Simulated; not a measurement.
# How far is this HfSiO4 from the hull?

The calculation used DFT PBE, scalar-relativistic, plane waves, PAW. All cells share a 420 eV cutoff and Γ-centred k meshes spaced at most about 0.3 Å⁻¹ (2π included). No spin polarisation.

Energies over the elements count from the elements' standard structures at the same level (O₂ as a molecule), with no fitted energy shifts.

All energies are static (0 K, no zero-point motion). These runs have no spin–orbit coupling, which can matter for Hf.

The competitors are the elements and 10 reference phases of this chemical system (from databases or known types, among them Hf2Si, Hf3Si2, Hf5Si3, HfO2, HfSi, HfSi2, HfSiO4, Si3O), relaxed at the same level; some compounds that the Crystallography Open Database lists (SiO3) aren't among them, so the margin is a lower bound.

The candidate was reached from: Hf/Si ordered on a cell of SiO2.

```cif
data_structure
_symmetry_space_group_name_H-M 'P6_3mc'
_symmetry_Int_Tables_number 186
_cell_length_a 5.8419
_cell_length_b 5.8419
_cell_length_c 9.5183
_cell_angle_alpha 90.000
_cell_angle_beta 90.000
_cell_angle_gamma 120.000
_cell_volume 281.32
loop_
_atom_site_label
_atom_site_type_symbol
_atom_site_symmetry_multiplicity
_atom_site_Wyckoff_symbol
_atom_site_fract_x
_atom_site_fract_y
_atom_site_fract_z
_atom_site_occupancy
Hf1 Hf 2 b 0.33333 0.66667 0.43795 1
Si1 Si 2 b 0.33333 0.66667 0.06242 1
O1 O 2 b 0.33333 0.66667 0.23392 1
O2 O 6 c 0.48544 0.97088 0.00524 1
```

Task: Is it stable, and against what?

Result: Not the lowest form: another structure of the same formula lies lower. Its formation energy is -3.028 eV/atom. The lowest competing phase at this composition is this:

```tsv
phase	space group	source	share of atoms	ΔE_f (eV/atom)
HfSiO4	I4_1/amd (No. 141)	COD	1.0000	-3.138
```

The candidate lies 110 meV/atom above this phase. Its margin to the true hull is at least that. The candidate matches no cell in the subsets of the Crystallography Open Database and the Materials Project at hand. It is metastable at best. Whether it is a true minimum wasn't tested by phonons.
